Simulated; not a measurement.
Starting cell, BaClF (space group P4/nmm):

```
BaClF
1.0
    4.28357     0.00000     0.00000
    0.00000     4.28357     0.00000
    0.00000     0.00000     7.03814
Ba Cl F
2 2 2
Direct
  0.00000   0.50000   0.79422
  0.50000   0.00000   0.20578
  0.50000   0.00000   0.64904
  0.00000   0.50000   0.35096
  0.00000   0.00000   0.00000
  0.50000   0.50000   0.00000
```

The atoms are displaced by Q × the pattern below (from a DFPT mode at Γ, largest move 1; Q in Å), at fixed cell. It is one choice among 2 degenerate patterns.

```json
[
 {"atom": "Ba1", "x": "0.000", "y": "-0.240", "z": "0.000"},
 {"atom": "Ba2", "x": "0.000", "y": "-0.240", "z": "0.000"},
 {"atom": "Cl3", "x": "0.000", "y": "1.000", "z": "0.000"},
 {"atom": "Cl4", "x": "0.000", "y": "1.000", "z": "0.000"},
 {"atom": "F5", "x": "0.000", "y": "-0.134", "z": "0.000"},
 {"atom": "F6", "x": "0.000", "y": "-0.134", "z": "0.000"}
]
```

Calculation: LDA (plane waves to 420 eV, PAW, scalar-relativistic). k mesh 8×8×5 (Γ-centred), Fermi-Dirac smearing 0.05 eV. Energies are smeared free energies. BaClF was relaxed with its symmetry unable to fall. The zero of ΔE is the undisplaced structure.

```json
[
 {"Q (Å)": "-0.180", "ΔE (meV/cell)": "withheld"},
 {"Q (Å)": "-0.150", "ΔE (meV/cell)": "65.9"},
 {"Q (Å)": "-0.120", "ΔE (meV/cell)": "42.0"},
 {"Q (Å)": "-0.090", "ΔE (meV/cell)": "23.6"},
 {"Q (Å)": "-0.060", "ΔE (meV/cell)": "10.5"},
 {"Q (Å)": "-0.030", "ΔE (meV/cell)": "2.6"},
 {"Q (Å)": "0.000", "ΔE (meV/cell)": "0.0"},
 {"Q (Å)": "0.030", "ΔE (meV/cell)": "2.6"},
 {"Q (Å)": "0.060", "ΔE (meV/cell)": "10.5"},
 {"Q (Å)": "0.090", "ΔE (meV/cell)": "23.6"},
 {"Q (Å)": "0.120", "ΔE (meV/cell)": "42.0"},
 {"Q (Å)": "0.150", "ΔE (meV/cell)": "65.9"},
 {"Q (Å)": "0.180", "ΔE (meV/cell)": "withheld"}
]
```

Fit an even polynomial form (powers 2, 4) to the given rows and predict ΔE at Q = -0.180.

Least squares on the 11 given rows: ΔE = (2902)·Q² + (1157)·Q⁴, in meV/cell with Q in Å; root-mean-square residual 0.02 meV/cell. At -0.180 the fit gives 95.2 meV/cell; the calculation gives 95.2 meV/cell, the same to the digits shown. The quadratic term alone would give 94.0 meV/cell.

(A displaced cell: forces are minus the slopes of the energy, force constants its curvatures, and phonons follow from these.)
